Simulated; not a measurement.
ZnO2 in space group Pa-3 (No. 205; Zn on 4a, O on 8c) under volume change, PBEsol in a plane-wave PAW code, shape and atoms relaxed at each volume.

```
V (Å³/atom)  E − E(relaxed) (meV/atom)  P (GPa)  gap on the k-mesh (eV)
-----------  -------------------------  -------  ----------------------
8.753                             46.0    18.65                    2.40
9.042                             19.2    11.34                    2.35
9.330                              [?]      [?]                     [?]
9.619                              0.0    -0.02                    2.23
9.907                              4.0    -4.38                    2.16
10.196                            15.4    -8.05                    2.09
10.484                             [?]      [?]                     [?]
```

### Question
Fill in the missing entries.

### Answer

- 10.484, E − E(relaxed) (meV/atom): 32.8
- 10.484, P (GPa): -11.15
- 10.484, gap on the k-mesh (eV): 2.02
- 9.330, E − E(relaxed) (meV/atom): 4.5
- 9.330, P (GPa): 5.18
- 9.330, gap on the k-mesh (eV): 2.29

### Question
What does a third-order Birch–Murnaghan fit give for V₀, B₀ and B′?

### Answer
V₀ = 9.62 Å³/atom, B₀ = 158 GPa, B′ = 4.7.

### Question
How does the gap respond to pressure near equilibrium?

### Answer
dE_g/d ln V ≈ -2.1 eV, so dE_g/dP = −(dE_g/d ln V)/B₀ ≈ 13 meV/GPa (for the gap sampled on this mesh).

The first step of the workflow began from a Materials Project structure, measured or hypothetical; the Crystallography Open Database copy checked does not list it. Whether it is the stable phase at ambient conditions was not checked. The PBEsol relaxation kept the symmetry of its start; whether a distortion lowers the energy is not shown.

Potentials: the later of the program's two PAW sets.
